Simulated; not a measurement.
## CmSb, relaxed from a wurtzite start to space group P6_3/mmc (read at 0.02 Å)

Computed with an electronic-structure code (plane waves, PAW, 420 eV cutoff): PBEsol, scalar-relativistic, collinear spin, Γ-centred 8×8×6 mesh, 0.05 eV Gaussian smearing. The datasets are the program's generated set soft_2.

```xyz
4
Lattice="5.2947 0.0000 0.0000 -2.6473 4.5853 0.0000 0.0000 0.0000 6.1482" Properties=species:S:1:pos:R:3 pbc="T T T"
Cm    2.6473    1.5284    0.3849
Cm    0.0000    3.0569    3.4590
Sb    2.6473    1.5284    3.4590
Sb    0.0000    3.0569    0.3849
```

This is a trial structure: such lanthanide and actinide compounds mostly take the rock-salt structure.

Magnetic state: ferromagnetic, site spin moments Cm 6.76; Sb -0.06 μB.

The cell is relaxed to zero pressure at this level.

Path: Γ–M–K–Γ–A–L–H–A | L–M | H–K, with Γ = (0.000, 0.000, 0.000), M = (0.500, 0.000, 0.000), K = (0.333, 0.333, 0.000), A = (0.000, 0.000, 0.500), L = (0.500, 0.000, 0.500), H = (0.333, 0.333, 0.500) in reciprocal vectors of the calculation's cell.

Problem. Is it a metal or an insulator, and if it has a gap, where are the band edges on this path?

Solution. A metal: bands cross the Fermi level.

Levels between -6 and 6 eV from the Fermi level at the path's named points:
```tsv
point	spin	below E_F (eV)	above E_F (eV)
Γ	up	-3.29 -3.21 -3.21 -3.12 -3.11 -3.10 -3.10 -3.09 -3.09 -3.09 -3.08 -3.08 -3.07 -3.05 -1.93 -1.93 -1.87 -1.53 -1.53	0.73 0.73 1.32 1.39 1.93 2.70 2.89 2.89 5.00 5.00 5.28 5.41 5.41
Γ	down	-1.67 -1.67 -1.59 -1.59 -1.56 -0.45	0.44 0.52 0.52 0.66 0.66 0.67 0.68 0.71 0.71 0.74 0.74 0.96 0.96 1.80 1.80 2.12 2.42 2.68 3.49 4.02 4.02
M	up	-3.48 -3.40 -3.26 -3.25 -3.18 -3.17 -3.10 -3.09 -3.08 -3.07 -3.07 -3.06 -3.05 -3.03 -2.61 -1.69 -1.45 -1.36 -1.18 -0.07	0.20 0.86 2.11 2.14 2.40 3.16 3.28 3.67 3.78 4.11
M	down	-2.77 -2.00 -1.35 -1.30 -1.13 -0.75	0.53 0.57 0.58 0.66 0.69 0.69 0.69 0.70 0.73 0.76 0.79 0.92 1.00 1.12 1.49 1.69 3.01 3.05 3.23 4.14 4.24 4.67 5.14 5.31
K	up	-3.50 -3.50 -3.21 -3.21 -3.20 -3.12 -3.12 -3.12 -3.08 -3.06 -3.06 -3.05 -3.05 -3.02 -2.03 -1.99 -1.99 -1.20 -1.20 -0.32	0.21 0.47 2.08 2.62 2.62 3.45 3.45 3.67 3.67 4.03 5.98 5.98
K	down	-2.33 -2.33 -1.80 -1.20 -1.20 -0.57	0.36 0.61 0.62 0.62 0.68 0.68 0.69 0.73 0.73 0.82 0.88 0.88 0.95 0.95 1.19 1.58 2.98 3.73 3.73 4.41 4.41 4.61 4.61 5.45
A	up	-3.36 -3.36 -3.12 -3.12 -3.12 -3.12 -3.10 -3.10 -3.08 -3.08 -3.03 -3.03 -3.03 -3.03 -2.37 -2.37 -2.11 -2.11 -2.11 -2.11	2.34 2.34 2.60 2.60 2.60 2.60 4.88 4.88 4.88 4.88
A	down	-2.51 -2.51 -1.79 -1.79 -1.79 -1.79	0.57 0.57 0.57 0.57 0.63 0.63 0.69 0.69 0.80 0.80 0.80 0.80 0.81 0.81 3.04 3.04 3.70 3.70 3.70 3.70 5.57 5.57 5.57 5.57
L	up	-3.94 -3.94 -3.19 -3.19 -3.17 -3.17 -3.09 -3.09 -3.05 -3.05 -3.04 -3.04 -3.02 -3.02 -2.97 -2.97 -1.56 -1.56 -1.39 -1.39	1.27 1.27 2.21 2.21 3.08 3.08 3.64 3.64 5.56 5.56
L	down	-3.51 -3.51 -1.47 -1.47 -1.27 -1.27	0.58 0.58 0.60 0.60 0.66 0.66 0.69 0.69 0.76 0.76 0.84 0.84 0.85 0.85 2.10 2.10 3.25 3.25 4.20 4.20 4.58 4.58
H	up	-4.01 -4.01 -3.20 -3.20 -3.12 -3.12 -3.12 -3.12 -3.06 -3.06 -3.05 -3.05 -3.01 -3.01 -2.92 -2.92 -1.76 -1.76 -1.32 -1.32	1.06 1.06 2.95 2.95 3.00 3.00 3.20 3.20 5.68 5.68
H	down	-3.54 -3.54 -1.51 -1.51 -1.32 -1.32	0.60 0.60 0.61 0.61 0.66 0.66 0.67 0.67 0.77 0.77 0.81 0.81 0.90 0.90 1.90 1.90 3.96 3.96 4.02 4.02 4.38 4.38
```

Formal charges Cm³⁺, Sb³⁻ leave Cm³⁺ with an open 5f⁷ shell. The run still finds no gap: within 0.1 eV of the Fermi level the projected states are 64 % Cm 6d, 32 % Sb 5p.

Without a U the 5f levels of Cm lie too near the Fermi level, so their share of the states there, and what hangs on it, is overstated. For elements this heavy, spin–orbit coupling would shift levels and gaps; it isn't included here. The run wasn't fully tested for a lower electronic state. Site moments are of spin, integrated over atomic spheres. No antiparallel order was tried.

Cost: the run behind this (4 atoms in its input, 3 SCF iterations) needed 50 s of wall time on 4 threads (processor not recorded). The program was a development build.
